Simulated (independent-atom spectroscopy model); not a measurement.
Electron backscattering and penetration of Hf₂Co

Material: Hf₂Co, density 12.985 g/cm³ (from a DFT-relaxed cell). Monte Carlo simulation with 6000 electron tracks, free-atom Dirac elastic cross sections and the Joy-Luo stopping power; no straggling, secondaries or channelling.

Beam tilt 70° from the normal.

```csv
beam (keV),backscatter coefficient,mean exit energy / beam energy,depth holding 99 % of tracks (nm),median deposition depth (nm),radius holding 90 % of exits (nm)
10,0.67,0.83,230,54,130
15,0.66,0.85,420,110,230
25,0.68,0.86,940,240,510
```

Run: 0.91 s of CPU time on 1 thread of Intel(R) Xeon(R) Processor @ 2.60GHz (shared host), peak memory 0.87 GiB.
